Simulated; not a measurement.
LaBi (rock salt, space group No. 225) at seven volumes, plane-wave PAW PBE, scaled uniformly. One row is withheld.

```json
[
 {"V (Å³/atom)": "33.612", "P (GPa)": "5.46"},
 {"V (Å³/atom)": "34.720", "P (GPa)": "3.34"},
 {"V (Å³/atom)": "35.828", "P (GPa)": "1.54"},
 {"V (Å³/atom)": "36.937", "P (GPa)": "0.00"},
 {"V (Å³/atom)": "38.045", "P (GPa)": "-1.31"},
 {"V (Å³/atom)": "39.153", "P (GPa)": "-2.43"},
 {"V (Å³/atom)": "40.261", "P (GPa)": "?"}
]
```

Fit the shown pressures and predict the withheld one.

P = (3/2)B₀(x^(7/2) − x^(5/2))[1 + (3/4)(B′ − 4)(x − 1)] with x = (V₀/V)^(2/3). Least squares on the six rows gives V₀ = 36.938 Å³/atom, B₀ = 47.3 GPa, B′ = 4.29. At V = 40.261, x = 0.9442 and P = -3.39 GPa. The run itself gave -3.39 GPa.

Space group Fm-3m (rock salt). The first step of the workflow began from a Materials Project structure, measured or hypothetical; the Crystallography Open Database files this formula in space group No. 225, but the cells were not matched. Whether it is the stable phase at ambient conditions was not checked. Symmetry was held in the PBE relaxation; phonons on a q-mesh show no instability. Scalar-relativistic: spin–orbit coupling is off unless named, which matters more the heavier the elements.

Potentials: the later of the program's two PAW sets.
